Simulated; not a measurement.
CdO (rock salt), conventional cell a = b = c = 4.7061 Å, α = β = γ = 90.00°. The calculation uses the primitive cell of 2 atoms, to which meshes and values per cell refer.

Grid over V/V₀ and (c/a)/(c/a)₀, subscript 0 meaning the relaxed cell; the conventional c axis lies along z; no internal relaxation.

Level of theory: r2SCAN (plane waves to 500 eV, PAW, scalar-relativistic). k mesh 12×12×12 (Γ-centred), Fermi-Dirac smearing 0.05 eV. The energy includes the smearing's −TS. CdO was relaxed with its symmetry unable to fall.

Changes of ΔE (kJ/mol of atoms) from the point V/V₀ = 1.000, (c/a)/(c/a)₀ = 1.000 when one coordinate moves alone (two changes are said to add if the coupling is within 5 % of the smaller one, nearly so within 20 %):

```tsv
point	change
V/V₀ = 1.000, (c/a)/(c/a)₀ = 0.920	2.092
V/V₀ = 1.000, (c/a)/(c/a)₀ = 0.947	0.879
V/V₀ = 1.000, (c/a)/(c/a)₀ = 0.973	0.209
V/V₀ = 0.960, (c/a)/(c/a)₀ = 1.000	1.004
V/V₀ = 0.973, (c/a)/(c/a)₀ = 1.000	0.434
V/V₀ = 0.987, (c/a)/(c/a)₀ = 1.000	0.104
V/V₀ = 1.013, (c/a)/(c/a)₀ = 1.000	0.102
V/V₀ = 1.027, (c/a)/(c/a)₀ = 1.000	0.395
V/V₀ = 1.040, (c/a)/(c/a)₀ = 1.000	0.868
V/V₀ = 1.000, (c/a)/(c/a)₀ = 1.027	0.192
V/V₀ = 1.000, (c/a)/(c/a)₀ = 1.053	0.747
V/V₀ = 1.000, (c/a)/(c/a)₀ = 1.080	1.638
```

Q: Do the two effects add at V/V₀ = 0.973, (c/a)/(c/a)₀ = 0.947? Give the computed change.

A: The sum of the single changes is 0.434 + (0.879) = 1.313; the calculation gives 1.478, so the coupling contributes 0.165 (over 20 % of the smaller single change, not additive).

Q: What is the change at V/V₀ = 0.973, (c/a)/(c/a)₀ = 1.027, where both move, and how far is it from the sum?

A: The sum of the single changes is 0.434 + (0.192) = 0.626; the calculation gives 0.664, so the coupling contributes 0.038 (under 20 % of the smaller single change, nearly additive).

Q: What is the change at V/V₀ = 1.040, (c/a)/(c/a)₀ = 0.920, where both move, and how far is it from the sum?

A: The sum of the single changes is 0.868 + (2.092) = 2.960; the calculation gives 2.437, so the coupling contributes -0.523 (over 20 % of the smaller single change, not additive).

(A scan under strain: stresses follow from slopes of the energy per volume, elastic moduli from its curvatures.)
